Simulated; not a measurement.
Input:

ZrMo:
Space group Fm-3m (No. 225); a = 5.4216 Å, b = 5.4216 Å, c = 5.4216 Å, α = 90.00°, β = 90.00°, γ = 90.00°

```tsv
atom	site	symmetry	x	y	z
Mo	4a	m-3m	0.0000	0.0000	0.0000
Zr	4b	m-3m	0.5000	0.5000	0.5000
```
(The calculation used a cell of 2 atoms; values per cell refer to that cell.)

This is the PBEsol-relaxed structure.

Problem. All from the unnamed program at the PBEsol level (PAW), unless another level is named. Estimate the formation energy from the elements (no fitted shifts).

Solution. 1.01 eV/atom.

Problem. And the density of states at the Fermi level?

Solution. 1.3 states/eV per atom (mean over ±0.08 eV).

Problem. And the gap with spin–orbit coupling?

Solution. none (metallic).

The start of the workflow was typed in or built on a structure type; neither database checked (COD, Materials Project) lists it. Its standing as an ambient phase is unchecked. Symmetry was held in the PBEsol relaxation. At this level the phase is mechanically unstable. The run is not spin-polarised. Its formation energy is positive at this level, so the cell may be metastable or incomplete. The references are the lowest solids computed at this level, not always the standard phases. Spin–orbit coupling is left out wherever it is not named.

Potentials: the earlier of the program's two PAW sets. The files were generated under PBE; for other functionals the program regenerates the frozen cores, and for LDA and PBEsol the local potential too.
